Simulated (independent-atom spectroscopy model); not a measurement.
K₃H₅Pt: neutron scattering length density

Material: K₃H₅Pt, density 3.406 g/cm³ (from a DFT-relaxed cell). Computed from tabulated neutron scattering lengths and cross sections; absorption goes as the wavelength, and magnetic scattering is left out.

Wavelength 10 Å, hydrogen as deuterium at the same cell volume (the density given is that of the natural compound).

| Property | Result |
| --- | --- |
| Scattering length density | 3.49 × 10⁻⁶ Å⁻² |
| Critical q | 0.0132 Å⁻¹ |
| Absorption coefficient | 0.597 cm⁻¹ |
| Incoherent coefficient | 0.0723 cm⁻¹ |
| N × coherent cross section (no crystal structure) | 0.288 cm⁻¹ |
| 1/e length, absorption and incoherent | 14.9 mm |
| X-ray scattering length density at Cu Kα (rₑNΣf₁, Henke) | 25.0 × 10⁻⁶ Å⁻² |
